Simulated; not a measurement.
**How far is this SnSe4 from the hull?**

Level of theory: DFT PBE, scalar-relativistic, plane waves, PAW. All cells share a 420 eV cutoff and Γ-centred k meshes spaced at most about 0.3 Å⁻¹ (about 0.25 or finer for metals, 2π included). No spin polarisation.

The zero of energy is the elements' standard structures at the same level; no fitted shifts are applied. The references include grey tin.

Temperature and zero-point effects are left out. No dispersion correction is applied, so the spacing and binding between layers, chains or molecules are poorly described (SnSe4 P6/mmm, SnSe2 P-3m1). The reference form of Se is held partly by dispersion forces, which this level lacks.

The competitors are the elements and 3 reference phases of this chemical system (from databases or known types: Sn3Se, SnSe, SnSe2), relaxed at the same level; other known phases may be missing.

The candidate was reached from: random cell.

```
CELL_PARAMETERS angstrom
4.52846 0.00000 0.00000
-2.26423 3.92176 0.00000
0.00000 0.00000 11.24757
ATOMIC_POSITIONS crystal
Sn 0.00000 0.00000 0.50000
Se 0.33333 0.66667 0.00000
Se 0.66667 0.33333 0.00000
Se 0.00000 0.00000 0.70717
Se 0.00000 0.00000 0.29283
```

The lowest competing mixture at this composition:

```json
{"phase": "Se", "space group": "-", "source": "element", "share of atoms": "0.4000", "ΔE_f (eV/atom)": "0.000"}
{"phase": "SnSe2", "space group": "P-3m1 (No. 164)", "source": "COD", "share of atoms": "0.6000", "ΔE_f (eV/atom)": "-0.342"}
```

Task: What are the hull's energy here, the candidate's formation energy and its margin?

Result: The hull lies at -0.205 eV/atom, the weighted sum of the last column. The candidate has 0.465 eV/atom, which is 0.67 eV/atom above it. The candidate matches no cell in the subsets of the Crystallography Open Database and the Materials Project at hand. The margin is far too high for a likely synthesis. It holds Se–Se nets (shortest 2.61 Å).
